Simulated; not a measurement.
Cs₄MnSb₂Cl₁₂: field gradients at two levels of theory

Cell: a computed structure from the Materials Project (it need not be an observed phase), taken as it stands.

```yaml
crystal:
  lattice:
    - [6.65502, -3.83869, 0.00000]
    - [6.65502, 3.83869, 0.00000]
    - [-4.38971, 0.00000, 12.43705]
  atoms:
    - { symbol: Cs, position: [0.62270, 0.62270, 0.86918] }
    - { symbol: Cs, position: [0.37730, 0.37730, 0.13082] }
    - { symbol: Cs, position: [0.87301, 0.87301, 0.61939] }
    - { symbol: Cs, position: [0.12699, 0.12699, 0.38061] }
    - { symbol: Mn, position: [0.50000, 0.50000, 0.50000] }
    - { symbol: Sb, position: [0.25049, 0.25049, 0.75279] }
    - { symbol: Sb, position: [0.74951, 0.74951, 0.24721] }
    - { symbol: Cl, position: [0.38440, 0.85075, 0.61759] }
    - { symbol: Cl, position: [0.14925, 0.61560, 0.38241] }
    - { symbol: Cl, position: [0.61560, 0.14925, 0.38241] }
    - { symbol: Cl, position: [0.85075, 0.38440, 0.61759] }
    - { symbol: Cl, position: [0.38486, 0.38486, 0.61894] }
    - { symbol: Cl, position: [0.61514, 0.61514, 0.38106] }
    - { symbol: Cl, position: [0.13242, 0.59909, 0.86760] }
    - { symbol: Cl, position: [0.40091, 0.86758, 0.13240] }
    - { symbol: Cl, position: [0.86758, 0.40091, 0.13240] }
    - { symbol: Cl, position: [0.59909, 0.13242, 0.86760] }
    - { symbol: Cl, position: [0.13289, 0.13289, 0.86705] }
    - { symbol: Cl, position: [0.86711, 0.86711, 0.13295] }
```

Atoms are numbered from 1 in the order listed; like atoms form one site, named after its first atom.

First run. Method: Kohn–Sham DFT, PBE, plane waves and PAW, scalar-relativistic, collinear spin, 420 eV cutoff, Γ-centred 4×4×3 k-points, Fermi–Dirac smearing 0.02 eV. Start moments as typed (μB): 5 on each Mn, none on the rest.

| site | atom | V_zz (10²¹ V/m²) | η | m (μB) |
| --- | --- | --- | --- | --- |
| Cs1 | 1 | -1.12 | 0.04 | 0.00 |
| Cs3 | 3 | 0.74 | 0.11 | 0.00 |
| Mn | 5 | -0.18 | 0.74 | 4.31 |
| Sb | 6 | -8.65 | 0.01 | 0.02 |
| Cl8 | 8 | 11.09 | 0.01 | 0.03 |
| Cl14 | 14 | 15.17 | 0.02 | 0.01 |
| Cl18 | 18 | 15.24 | 0.02 | 0.01 |

Second run. The same atoms and settings, except that a Hubbard term is added (U = 4.9 eV on Mn d).

Problem. Given the first result, estimate the second.

Solution. 

```
site  atom   V_zz     η  change of V_zz  m (μB)
 Cs1     1  -1.14  0.04           -0.02    0.00
 Cs3     3   0.75  0.11           +0.01    0.00
  Mn     5  -0.18  0.76            0.00    4.49
  Sb     6  -8.86  0.01           -0.21    0.01
 Cl8     8  10.57  0.01           -0.52    0.01
Cl14    14  15.21  0.02           +0.04    0.00
Cl18    18  15.27  0.02           +0.03    0.00
```

The largest change of V_zz is on Cl8, from 11.09 to 10.57. In per cent, |V_zz| changes by +2 on Cs, +2 on Sb, -5 to 0 on Cl (all sites that start above 0.5).

Without spin–orbit coupling (the program notes it for Cs and Sb) the gradients can shift by some per cent, and by up to a factor of two, as the program warns. With these PAW files V_zz is typically within 2 to 3 % of all-electron values, but misses above 10 % occur on Sb. All moments are parallel here, as the start or the cell imposes; many such compounds order antiparallel, where fields and spin densities carried over to other atoms largely cancel. The magnetic order is the one that the run reached from its start moments, not necessarily the measured one.

Of two timed runs behind this (inputs of 19 atoms), the shorter took 5.9 min of wall time and the longer 6.1 min, on 2 threads of Arm Neoverse N1. Launch command: `dft run input.yaml --threads 2 --pin off --max-ram 5120MiB --backend cpu --events-out ev --progress --plain --runs-dir out`. The hosts were shared, and the program was a development build.
